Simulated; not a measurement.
SrO:
```xyz
4
Lattice="3.5808 0.0000 0.0000 0.0000 3.5808 0.0000 0.0000 0.0000 31.0000" Properties=species:S:1:pos:R:3 pbc="T T F"
Sr     0.0000     1.7904    14.2114
O      1.7904     0.0000    14.3116
O      0.0000     1.7904    16.6884
Sr     1.7904     0.0000    16.7886
```
Free-standing layer in the xy plane with vacuum along z and no interaction between images.

Relaxed with PBE. Special points in fractions of this cell's reciprocal vectors: M (0.500, 0.500, 0.000); Γ (0.000, 0.000, 0.000); X (0.000, 0.500, 0.000).

### Question
List the band energies nearest the valence-band maximum at these points for PBE with spin–orbit coupling in a plane-wave PAW code.

### Answer
In eV from the valence-band maximum; about four levels below and three above (degenerate sets whole), none deeper than 8.9 eV; … stands for higher levels left out; points with the same levels are listed once.

| k | below | above |
|---|---|---|
| M | -0.14 -0.14 -0.14 -0.14 | … |
| Γ | -0.05 -0.05 0.00 0.00 | 2.01 2.01 2.54 2.54 |
| X | -0.91 -0.91 -0.91 -0.91 | … |

Space group P4/nmm (square). The layer was typed in or built on a layer type; whether it exists free-standing was not checked. The PBE relaxation kept the symmetry of its start; whether a distortion lowers the energy is not shown.

Potentials: the later of the program's two PAW sets.
